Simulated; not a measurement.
Nb2O5 in space group I4/mmm (No. 139; Pearson symbol tI112) under volume change, the unnamed program at the r²SCAN level (PAW), shape and atoms relaxed at each volume.

```json
[
 {"V (Å³/atom)": "12.929", "E − E(relaxed) (meV/atom)": "…", "P (GPa)": "…", "gap on the k-mesh (eV)": "…"},
 {"V (Å³/atom)": "13.356", "E − E(relaxed) (meV/atom)": "…", "P (GPa)": "…", "gap on the k-mesh (eV)": "…"},
 {"V (Å³/atom)": "13.782", "E − E(relaxed) (meV/atom)": "7.3", "P (GPa)": "5.64", "gap on the k-mesh (eV)": "1.86"},
 {"V (Å³/atom)": "14.208", "E − E(relaxed) (meV/atom)": "0.0", "P (GPa)": "0.00", "gap on the k-mesh (eV)": "1.98"},
 {"V (Å³/atom)": "14.634", "E − E(relaxed) (meV/atom)": "6.5", "P (GPa)": "-4.73", "gap on the k-mesh (eV)": "2.14"},
 {"V (Å³/atom)": "15.061", "E − E(relaxed) (meV/atom)": "24.4", "P (GPa)": "-8.59", "gap on the k-mesh (eV)": "2.33"},
 {"V (Å³/atom)": "15.487", "E − E(relaxed) (meV/atom)": "51.3", "P (GPa)": "-11.48", "gap on the k-mesh (eV)": "2.47"}
]
```

**Question.** Fill in the missing entries.

**Answer.** 
- 12.929, E − E(relaxed) (meV/atom): 73.7
- 12.929, P (GPa): 20.01
- 12.929, gap on the k-mesh (eV): 1.74
- 13.356, E − E(relaxed) (meV/atom): 30.9
- 13.356, P (GPa): 12.29
- 13.356, gap on the k-mesh (eV): 1.78

**Question.** What does a third-order Birch–Murnaghan fit give for V₀, B₀ and B′?

**Answer.** V₀ = 14.21 Å³/atom, B₀ = 168 GPa, B′ = 5.0.

**Question.** How does the gap respond to pressure near equilibrium?

**Answer.** dE_g/d ln V ≈ 4.4 eV, so dE_g/dP = −(dE_g/d ln V)/B₀ ≈ -26 meV/GPa (for the gap sampled on this mesh).

The workflow started from a Materials Project entry (that database holds measured and hypothetical structures alike); the Crystallography Open Database files this formula in space group No. 139, but the cells were not matched. Whether it is the stable phase at ambient conditions was not checked. The cell was relaxed with r²SCAN under the symmetry of its start; its stability against distortions is not shown here. The run is not spin-polarised. Scalar-relativistic: spin–orbit coupling is off unless named, which matters more the heavier the elements.

Potentials: the later of the program's two PAW sets.
